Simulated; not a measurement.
Polymorphs and borrowed structures of KBr

KBr was placed in 14 structures, taken from a database of computed structures, borrowed from other compounds or built from prototypes, and relaxed with PBEsol and then r2SCAN+rVV10, symmetry kept. Energies are static, from a final single point; gaps are the least over its mesh and special points. Computed values for non-magnetic cells; some structures come from databases, others from prototypes and may be hypothetical.

```tsv
start	ends in	volume (Å³/atom)	energy, r2SCAN+rVV10 (meV/atom)	gap, r2SCAN+rVV10 (eV)	shaken (PBEsol)
rocksalt	Fm-3m	35.04	0	5.05	returns (8 atoms)
h-MgO type	P6_3/mmc	43.58	91	4.64	returns (8 atoms)
BN type (No. 160)	F-43m	48.87	177	4.73	returns (16 atoms)
BeO type (No. 186)	P6_3/mmc	43.51	91	4.64	returns (16 atoms)
FeSi type (No. 198)	Fm-3m	35.03	0	5.05	returns (16 atoms)
CsCl type (No. 221)	Pm-3m	30.45	33	4.80	returns (16 atoms)
wurtzite	P6_3/mmc	43.63	91	4.64	returns (8 atoms)
4H polytype	P6_3mc	41.95	127	4.46	falls 90 meV
BeS type (No. 216)	F-43m	48.83	177	4.74	returns (16 atoms)
zincblende	F-43m	48.85	177	4.74	returns (8 atoms)
NiAs type	P6_3/mmc	35.03	26	4.97	returns (8 atoms)
database cell Fm-3m (2 atoms)	Fm-3m	35.04	0	5.05	returns (16 atoms)
GeS type (No. 62)	Fm-3m	35.02	0	5.05	returns (16 atoms)
CsCl type	Pm-3m	30.41	33	4.81	returns (8 atoms)
```
Energies count from the lowest cell; the last column tells what a randomly displaced small cell does when relaxed without symmetry, which tests only the distortions that fit it.

Of the symmetric cells the lowest is the one started from database cell Fm-3m (2 atoms), which ends in Fm-3m (No. 225), 26 meV an atom below the next (NiAs type). With PBEsol some shaken cells land within 15 meV an atom of the lowest symmetric one. Other structures, not tried here, could lie lower.

The start from rocksalt, FeSi type (No. 198), GeS type (No. 62) relaxes into the same structure as database cell Fm-3m (2 atoms). The start from CsCl type (No. 221) relaxes into the same structure as CsCl type. The start from wurtzite, BeO type (No. 186) relaxes into the same structure as h-MgO type. The start from BeS type (No. 216), BN type (No. 160) relaxes into the same structure as zincblende. The falls are PBEsol's, in meV an atom on the shaken cell's own mesh; a cell that falls isn't a minimum, and its place in the table may change once it distorts.

The cells in order of energy (the first three):
- database cell Fm-3m (2 atoms): Fm-3m, 35.04 Å³ an atom. K is surrounded by 6 Br at 3.27 Å; Br is surrounded by 6 K at 3.27 Å.
- NiAs type: P6_3/mmc, 35.03 Å³ an atom. Around K lie 6 Br at 3.28 Å; around Br lie 6 K at 3.28 Å.
- CsCl type: Pm-3m, 30.41 Å³ an atom. Around K lie 8 Br at 3.41 Å; around Br lie 8 K at 3.41 Å.

The lowest symmetric cell:
```yaml
crystal:
  lattice:
    - [0.00000, 3.27224, 3.27224]
    - [3.27224, 0.00000, 3.27224]
    - [3.27224, 3.27224, 0.00000]
  atoms:
    - { symbol: K, position: [0.00000, 0.00000, 0.00000] }
    - { symbol: Br, position: [0.50000, 0.50000, 0.50000] }
```

Spin-orbit coupling is left out.

Wall time of the runs: r2SCAN+rVV10 single point (14 runs, 2 to 8 atoms), 3.5 to 32 s each on 2 to 4 threads; r2SCAN+rVV10 relaxation (14 runs, 2 to 8 atoms), 5.1 s to 1.7 min each on 2 to 4 threads; PBEsol relaxation (28 runs, 2 to 16 atoms), 1.5 s to 4.5 min each on 2 to 4 threads, plus one NVIDIA H100 GPU for 7 of the runs. They ran on 2 to 4 threads of various AMD EPYC, Arm Neoverse and Intel Xeon processors, plus one NVIDIA H100 GPU for 7 of the runs. Launch command of the longest: `dft run input.yaml --threads 2 --pin off --max-ram 2211MiB --backend cpu --events-out ev --progress --plain --runs-dir out`. Each time covers all that its run computed. The hosts were shared with other jobs. The program was a development build.
